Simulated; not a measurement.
The computed numbers are results of PBE+U (U_eff = 4 eV on X's open shell), scalar-relativistic (collinear spin) in a plane-wave PAW code at 420 eV, 8×4×4 k-mesh, Gaussian smearing of 0.05 eV; PAW files: the program's generated set soft_2.

The calculation on XI, where X is one element, gave:

* Space group: Cmcm (No. 63)
* Conventional cell: a = 3.805 Å, b = 6.616 Å, c = 10.059 Å, α = 90.00°, β = 90.00°, γ = 90.00°
* Volume: 31.65 Å³/atom
* Band gap: zero (metallic)
* Density of states at the Fermi level: about 0.1 states/(eV·atom)
* Magnetic state: antiferromagnetic
* Site spin moments: X 7.14, -7.14 μB
* Spin moment of the cell: 0.00 μB
* Bader charges: X 0.78; I -0.78 e
* f electrons (orthogonalised atomic orbitals): X 7.05

Sites: X on 4a, I on 4c.

Problem. Which element is X?
A. Pa
B. Cm
C. Ra
D. Ac

Solution. B. X is Cm, so the compound is CmI.

The structure was built from a prototype; whether the compound forms in it isn't claimed.

These numbers lack spin–orbit coupling. The run wasn't fully tested for a lower electronic state. Site moments are of spin, integrated over atomic spheres.

Time and hardware: the run behind this (8 atoms in its input, 2 SCF iterations) took 4.3 min (wall time) on 2 threads of Intel Xeon 6975P-C (Granite Rapids). The host was shared, so the time is rough. The program was a development build.
